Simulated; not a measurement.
**RaGa, relaxed from a CuAu-type start to space group Pm-3m (read at 0.02 Å)**

Level of theory: DFT, r²SCAN, scalar-relativistic, no spin polarisation; plane waves to 600 eV with PAW datasets, Γ-centred 8×8×8 mesh, 0.05 eV Gaussian smearing. The datasets are the program's generated set soft_2.

```
Ra Ga
1.0
     4.19272    0.00000    0.00000
     0.00000    4.19272    0.00000
     0.00000    0.00000    4.18864
Ra Ga
1 1
Direct
  0.00000 0.00000 0.00000
  0.50000 0.50000 0.50000
```

The cell came from substitution into a structure type; no database entry of this phase was matched, which doesn't show that none exists.

The cell is relaxed to zero pressure at this level.

The cell has space group Pm-3m (read at 0.01 Å). In it the stress is -0.01, -0.01, 0.02, 0.00, 0.00, 0.00 GPa and the largest force component 0.000 eV/Å. Each change below starts from this cell, without further relaxation. Stress is in GPa, positive in compression, in the order xx, yy, zz, yz, xz, xy; energies are counted from the cell above and are free energies with the smearing's entropy, which match forces and stress in a metal.

Question: What happens when atom 1 (Ra) is moved by 0.20 Å along x?

Answer: The energy changes by 35.3 meV per cell, and the force on it along the shift is -0.354 eV/Å (−F/u = 1.77 eV/Å²). Stress: 0.15, 0.28, 0.30, 0.00, 0.00, 0.00.
```
atom  Fx (eV/Å)     Fy     Fz
 Ra1     -0.354  0.000  0.000
 Ga2      0.354  0.000  0.000
```
In a harmonic crystal the energy would rise by −½F·u = ½ × 1.77 × 0.20² eV = 35.4 meV, which matches.

Question: What stress follows from an engineering strain of 2 % in zz, atoms carried along?

Answer: -0.27, -0.27, -0.78, 0.00, 0.00, 0.00 GPa; the energy changes by 3.6 meV per cell.
The change of the stress over the strain gives a clamped-atom stiffness of about 40 GPa for this component, a secant value that lies under the elastic constant in tension and over it in compression, by several per cent for each per cent of strain.
In a harmonic crystal the energy would rise by V(½Cε² − σ₀ε), with σ₀ the stress of the unstrained cell, = 3.5 meV, which matches.

Question: All atoms and the cell are disturbed at random:
```
CELL_PARAMETERS angstrom
4.21452 -0.00832 -0.02034
-0.00832 4.15887 0.02627
-0.02032 0.02624 4.18104
ATOMIC_POSITIONS crystal
Ra 0.04917 0.05946 0.00788
Ga 0.45083 0.44054 0.49212
```
Give the energy change, the stress and the forces.

Answer: 459.6 meV per cell; stress 2.41, 2.27, 3.51, 0.31, 0.61, 2.78 GPa.
| atom | Fx (eV/Å) | Fy | Fz |
| --- | --- | --- | --- |
| Ra1 | -1.079 | -1.165 | -0.197 |
| Ga2 | 1.079 | 1.165 | 0.197 |

Scalar-relativistic only: spin–orbit splittings of the heavy atoms' levels are missing.

Timing: 4 timed runs behind this (r2SCAN single point; inputs of 2 atoms) needed 13 to 67 s of wall time each, on 2 threads (processor not recorded). The program was a development build.
